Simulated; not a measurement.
HfSO in space group P2_13 (No. 198; Hf on 4a, S on 4a, O on 4a) under volume change, r²SCAN in a plane-wave PAW code, shape and atoms relaxed at each volume.

```csv
V (Å³/atom),E − E(relaxed) (meV/atom),P (GPa),gap on the k-mesh (eV)
13.901,69.3,17.57,3.15
14.359,29.1,10.75,3.21
14.817,6.9,4.94,3.25
15.276,0.0,0.01,3.29
15.734,6.1,-4.18,3.32
16.192,23.3,-7.71,3.35
16.651,49.7,-10.68,3.38
```

### Question
What does a third-order Birch–Murnaghan fit give for V₀, B₀ and B′?

### Answer
V₀ = 15.28 Å³/atom, B₀ = 151 GPa, B′ = 4.5.

### Question
How does the gap respond to pressure near equilibrium?

### Answer
dE_g/d ln V ≈ 1.2 eV, so dE_g/dP = −(dE_g/d ln V)/B₀ ≈ -8.1 meV/GPa (for the gap sampled on this mesh).

The workflow started from a Materials Project entry (that database holds measured and hypothetical structures alike); the Crystallography Open Database copy checked does not list it. Its standing as an ambient phase is unchecked. The r²SCAN relaxation kept the symmetry of its start; whether a distortion lowers the energy is not shown. The run is not spin-polarised. Scalar-relativistic: spin–orbit coupling is off unless named, which matters more the heavier the elements.

Potentials: the later of the program's two PAW sets.
